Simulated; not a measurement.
## Energy landscape near a Y$_{3}$Sn structure

These are results of DFT PBE, scalar-relativistic, plane waves, PAW, not measurements.

Plane waves to 420 eV, a k mesh through Γ of 12×12×12 on the computed 4-atom cell and Gaussian smearing (0.10 eV); no spin polarisation.

Reference cell:

```
CELL_PARAMETERS angstrom
-2.34109 2.34109 5.26417
2.34109 -2.34109 5.26417
2.34109 2.34109 -5.26417
ATOMIC_POSITIONS crystal
Y 0.75000 0.25000 0.50000
Y 0.25000 0.75000 0.50000
Y 0.50000 0.50000 0.00000
Sn 0.00000 0.00000 0.00000
```

Each variant moves atoms of this cell by the vectors given, if any (Å), and then applies a symmetric strain (tensor components, Cartesian axes). The reference cell isn't relaxed at this level. Energies are per atom at zero smearing, counted from the lowest variant. Pressure is positive in compression.

1. strain (xx yy zz yz xz xy, %) -3.91 -3.91 5.09 0.00 0.00 0.00
2. strain (xx yy zz yz xz xy, %) -1.49 -1.49 7.51 0.00 0.00 0.00
3. strain (xx yy zz yz xz xy, %) 3.06 3.06 1.56 0.00 0.00 0.00; moves: Y1 (0.000, 0.000, -0.006); Y2 (0.000, 0.000, -0.006); Y3 (0.000, 0.000, -0.035); Sn4 (0.000, 0.000, 0.048)
4. strain (xx yy zz yz xz xy, %) 3.16 3.16 -5.84 0.00 0.00 0.00

Problem. Order the variants by energy, lowest first.

Solution. 4 (0.0 meV/atom), 3 (13.8 meV/atom), 2 (18.3 meV/atom), 1 (20.6 meV/atom).

Problem. Order them by pressure, highest first.

Solution. 1 (2.06 GPa), 4 (-0.82 GPa), 2 (-1.67 GPa), 3 (-3.52 GPa).

Time and hardware: 4 timed runs behind this (PBE single point; inputs of 4 atoms) took 49 to 81 s of wall time each, on one thread (processor not recorded). Launch command: `dft run input.yaml --threads 1 --pin off --max-ram 1331MiB --backend cpu --events-out ev --progress --plain --runs-dir out`. The program was a development build.
